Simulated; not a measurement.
Relaxed Si (space group P6_3/mmc):

```xyz
4
Lattice="3.8322 0.0000 0.0000 -1.9161 3.3188 0.0000 0.0000 0.0000 6.3420" Properties=species:S:1:pos:R:3 pbc="T T T"
Si     0.0000     2.2125     0.4000
Si     1.9161     1.1063     5.9419
Si     1.9161     1.1063     3.5710
Si     0.0000     2.2125     2.7709
```

In each cell atom 2 (Si, nearest neighbour Si at 2.353 Å; its periodic images, 3.8 Å or more away, move with it) moves by s·(0.000, 0.000, 1.000) (along Cartesian z), the rest being held.

Computed with r2SCAN (plane waves to 500 eV, PAW, scalar-relativistic). k mesh 8×8×4 (Γ-centred), Fermi-Dirac smearing 0.05 eV. F∥ is the force on the atom along that direction. Si was relaxed with its symmetry unable to fall. This structure of Si comes from the Materials Project and wasn't matched to a measured cell, so whether it has been observed is unchecked; the measured ambient cells at hand have space group No. 227.

```tsv
s (Å)	F∥ (eV/Å)
-0.240	4.921
-0.192	3.711
-0.144	2.620
-0.096	1.644
-0.048	0.775
0.000	0.003
0.048	-0.677
0.096	-1.271
0.144	-1.783
0.192	-2.215
0.240	-2.566
```

Task: What is the force constant k = d²E/ds² of this move at s = 0?

Result: 15.1 eV/Å². The forces along the line at the two nearest points give (0.775 − (-0.677)) / (2·0.048) = 15.12 eV/Å²; the next pair corrects for the finite step.

(A displaced cell: forces are minus the slopes of the energy, force constants its curvatures, and phonons follow from these.)
